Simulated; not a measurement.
Data:

Cs$_{2}$InAgBr$_{6}$:
```xyz
10
Lattice="0.0000 5.5338 5.5338 5.5338 0.0000 5.5338 5.5338 5.5338 0.0000" Properties=species:S:1:pos:R:3 pbc="T T T"
Cs     8.3007     8.3007     8.3007
Cs     2.7669     2.7669     2.7669
In     0.0000     0.0000     0.0000
Ag     5.5338     5.5338     5.5338
Br     2.7006     5.5338     5.5338
Br     8.3670     5.5338     5.5338
Br     5.5338     2.7006     5.5338
Br     5.5338     8.3670     5.5338
Br     5.5338     5.5338     2.7006
Br     5.5338     5.5338     8.3670
```

This is the r²SCAN-relaxed structure.

Q: All from the unnamed program at the r²SCAN level (PAW), unless another level is named. Predict the Bader charges.

A: Cs +0.87, In +1.51, Ag +0.58, Br -0.64 e.

Space group Fm-3m. The first step of the workflow began from a Materials Project structure, measured or hypothetical; the Crystallography Open Database copy checked does not list it. Its standing as an ambient phase is unchecked. The cell was relaxed with r²SCAN under the symmetry of its start; its stability against distortions is not shown here. The run is not spin-polarised. Spin–orbit coupling is left out wherever it is not named.

Potentials: the later of the program's two PAW sets.
